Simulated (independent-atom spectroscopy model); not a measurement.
**X-ray reflectivity of Sc / Zr / Hf / Si**

Simulated: specular X-ray reflectivity by Parratt recursion with Névot-Croce roughness and Henke factors; no beam divergence or background; θ is the grazing angle of incidence, not 2θ. Photon energy 8047.8 eV; layers from the top.

| layer | density (g/cm³) | thickness (nm) | roughness of its top (nm) |
| --- | --- | --- | --- |
| Sc | 2.9 | 3.45 | 0.98 |
| Zr | 6.31 | 10.2 | 0.32 |
| Hf | 11.57 | 4.25 | 0.22 |
| Si | 2.33 | substrate | 0.53 |

(θ (°), log₁₀ R): (0.100, -0.02), (0.150, -0.03), (0.200, -0.05), (0.250, -0.07), (0.300, -0.12), (0.350, -0.27), (0.400, -0.87), (0.450, -1.46), (0.500, -1.15), (0.550, -1.25), (0.600, -1.51), (0.650, -1.78), (0.700, -2.03), (0.750, -2.30), (0.800, -2.42), (0.850, -2.42), (0.900, -2.52), (0.950, -2.85), (1.000, -3.67), (1.050, -4.41), (1.100, -3.52), (1.150, -3.49), (1.200, -3.98), (1.250, -5.59), (1.300, -3.80), (1.350, -3.42), (1.400, -3.35), (1.450, -3.49), (1.500, -3.82), (1.550, -4.20), (1.600, -4.10), (1.650, -3.87), (1.700, -3.79), (1.750, -3.87), (1.800, -4.10), (1.850, -4.52), (1.900, -5.31), (1.950, -5.74), (2.000, -5.20), (2.050, -5.10), (2.100, -5.18), (2.150, -5.17), (2.200, -5.01), (2.250, -4.90), (2.300, -4.93), (2.350, -5.15), (2.400, -5.59), (2.450, -5.73), (2.500, -5.28), (2.550, -5.01), (2.600, -4.93), (2.650, -4.98), (2.700, -5.18), (2.750, -5.54), (2.800, -6.06), (2.850, -6.17), (2.900, -5.84), (2.950, -5.66), (3.000, -5.61), (3.050, -5.65)

The reflectivity stays below one half from 0.4° on. Away from its ends the grid shows 8 minima deeper than 0.02 in log₁₀ R, and log₁₀ R is -5.6 at 3.05°.
